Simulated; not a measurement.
**Calculated 209Bi NMR of the central transition for BiTe under strain**

Cell: a COD entry, relaxed with PBE at fixed cell and then changed (z compressed by 3 %, ions relaxed).

```cif
data_structure
_symmetry_space_group_name_H-M 'P 1'
_symmetry_Int_Tables_number 1
_cell_length_a 4.4220
_cell_length_b 4.4220
_cell_length_c 23.3285
_cell_angle_alpha 90.000
_cell_angle_beta 90.000
_cell_angle_gamma 120.000
_cell_volume 395.05
loop_
_atom_site_label
_atom_site_type_symbol
_atom_site_fract_x
_atom_site_fract_y
_atom_site_fract_z
_atom_site_occupancy
Bi1 Bi 0.00000 0.00000 0.12373 1
Bi2 Bi 0.00000 0.00000 0.87627 1
Bi3 Bi 0.33333 0.66667 0.29229 1
Bi4 Bi 0.66667 0.33333 0.70771 1
Bi5 Bi 0.66667 0.33333 0.46422 1
Bi6 Bi 0.33333 0.66667 0.53578 1
Te7 Te 0.33333 0.66667 0.05124 1
Te8 Te 0.66667 0.33333 0.94876 1
Te9 Te 0.66667 0.33333 0.20854 1
Te10 Te 0.33333 0.66667 0.79146 1
Te11 Te 0.00000 0.00000 0.36567 1
Te12 Te 0.00000 0.00000 0.63433 1
```

Sites (sets of like atoms) are named by element and the number of their first atom in this list.

All values are calculated (DFT, PBE, plane waves and PAW, scalar-relativistic, 420 eV cutoff, Γ-centred 11×11×2 k-points, Fermi–Dirac smearing 0.05 eV), not measured.

209Bi has I = 9/2 and Q = -516.0 mb (Pyykkö 2018); at 18.8 T its Larmor frequency is ν₀ = 130.9 MHz (from the bare nuclear moment; shielding lowers the observed one by a per cent or two). Only the quadrupole interaction is simulated: positions count from each site's isotropic chemical shift, and shift anisotropy, dipolar and J coupling are left out, though they dominate static lines narrower than about 10 kHz.

Task: Give C_Q, η, the quadrupolar product P_Q = |C_Q|(1 + η²/3)^½, the second-order isotropic shift and the breadth of the pattern (static powder) for each Bi site.

Result: 

```csv
site,first shell,C_Q (MHz),η,P_Q (MHz),δ_QIS (ppm),breadth (kHz)
Bi1,6 Te at 3.06–3.23 Å,0.336,0.00,0.336,-0.00913,0.00623
Bi3,6 Te at 3.07–3.21 Å,-20.6,0.00,20.6,-34.4,23.4
Bi5,"3 Bi at 3.05 Å, 3 Te at 3.44 Å",-73.5,0.00,73.5,-438,299
```

δ_QIS = −(ν_Q²/30ν₀²)[I(I+1) − 3/4](1 + η²/3) × 10⁶ ppm with ν_Q = 3|C_Q|/[2I(2I−1)]; it falls as 1/B₀² in ppm, and the breadth as 1/B₀ in kHz.

An axis of threefold or higher order runs through Bi1, Bi3 and Bi5, so V_zz lies along it and η is zero.

Spin–orbit coupling is left out, which by the program's warning shifts gradients at and beside heavy atoms such as Bi by some per cent, and by up to a factor of two. Newer work puts Q(²⁰⁹Bi) near −420 mb, which would lower these couplings by about a fifth. With a gap of 0.19 eV under a smearing of 0.05 eV the band edges are partly filled, so small gradients can hang on the smearing and the k-mesh.

The run behind this (12 atoms in its input) took 75 s of wall time on 4 threads of Intel Xeon Platinum 8259CL (Skylake/Cascade Lake), with a peak memory of 2.1 GiB. Launch command: `dft run input.yaml --threads 4 --pin off --max-ram 8192MiB --backend cpu --events-out ev --progress --plain --runs-dir out`. The host was shared with other jobs. The program was a development build.
